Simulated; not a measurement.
NbCuN₂ in space group R-3m (No. 166; Nb on 3b, Cu on 3a, N on 6c) under volume change, PBEsol in a plane-wave PAW code, shape and atoms relaxed at each volume.

```csv
V (Å³/atom),E − E(relaxed) (meV/atom),P (GPa),gap on the k-mesh (eV)
11.069,75.2,23.81,0.00
11.434,31.7,14.65,0.01
11.799,7.5,6.77,0.08
12.164,0.0,0.00,0.14
12.529,6.8,-5.81,0.19
12.894,25.9,-10.80,0.23
13.259,55.5,-15.08,0.26
```

Question: What does a third-order Birch–Murnaghan fit give for V₀, B₀ and B′?

Answer: V₀ = 12.16 Å³/atom, B₀ = 209 GPa, B′ = 4.1.

The start of the workflow was typed in or built on a structure type; neither database checked (COD, Materials Project) lists it. Whether it is the stable phase at ambient conditions was not checked. Symmetry was held in the PBEsol relaxation; of distortions, only those at the zone centre were tested. The workflow began spin-polarised and lost its moments. Scalar-relativistic: spin–orbit coupling is off unless named, which matters more the heavier the elements.

Potentials: the earlier of the program's two PAW sets. The files were generated under PBE; for other functionals the program regenerates the frozen cores, and for LDA and PBEsol the local potential too.
